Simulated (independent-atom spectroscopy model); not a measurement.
## X-ray reflectivity of Cu / Al₂O₃

Model calculation of the specular X-ray reflectivity by Parratt recursion with Névot-Croce roughness and Henke factors; no beam divergence or background; θ is the grazing angle of incidence, not 2θ. Photon energy 8047.8 eV; layers from the top.

```csv
layer,density (g/cm³),thickness (nm),roughness of its top (nm)
Cu,8.43,3.33,0.74
Al₂O₃,3.95,substrate,0.67
```

```
θ (°)  log₁₀ R
  0.1    -0.01
 0.15    -0.01
  0.2    -0.01
 0.25    -0.02
  0.3    -0.31
 0.35    -0.67
  0.4    -0.90
 0.45    -1.10
  0.5    -1.27
 0.55    -1.44
  0.6    -1.60
 0.65    -1.76
  0.7    -1.92
 0.75    -2.09
  0.8    -2.26
 0.85    -2.43
  0.9    -2.61
 0.95    -2.80
    1    -3.01
 1.05    -3.22
  1.1    -3.45
 1.15    -3.70
  1.2    -3.97
 1.25    -4.26
  1.3    -4.57
 1.35    -4.85
  1.4    -5.02
 1.45    -5.05
  1.5    -5.01
 1.55    -4.97
  1.6    -4.94
 1.65    -4.95
  1.7    -4.97
 1.75    -5.01
  1.8    -5.07
 1.85    -5.15
  1.9    -5.24
 1.95    -5.35
    2    -5.47
 2.05    -5.60
  2.1    -5.75
 2.15    -5.91
  2.2    -6.09
 2.25    -6.28
  2.3    -6.49
 2.35    -6.72
  2.4    -6.97
 2.45    -7.26
  2.5    -7.60
 2.55    -8.00
```

The reflectivity stays below one half from 0.3° on. Away from its ends the grid shows 1 minimum deeper than 0.02 in log₁₀ R, and log₁₀ R is -8.0 at 2.55°.
